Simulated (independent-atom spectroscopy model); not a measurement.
**Mg₃Si₄H₂O₁₂: neutron scattering length density**

Material: Mg₃Si₄H₂O₁₂, density 2.695 g/cm³ (from a DFT-relaxed cell). Calculated from tabulated bound coherent scattering lengths (real part) and cross sections, with absorption scaled as 1/v; nuclear scattering only.

Wavelength 0.5 Å, hydrogen as the natural mixture.

| Item | Value |
| --- | --- |
| Scattering length density | 4.06 × 10⁻⁶ Å⁻² |
| Critical q | 0.0143 Å⁻¹ |
| Absorption coefficient | 0.00183 cm⁻¹ |
| Incoherent coefficient | 0.688 cm⁻¹ |
| N × coherent cross section (no crystal structure) | 0.316 cm⁻¹ |
| 1/e length, absorption and incoherent | 14.5 mm |
| X-ray scattering length density at Cu Kα (rₑNΣf₁, Henke) | 23.2 × 10⁻⁶ Å⁻² |
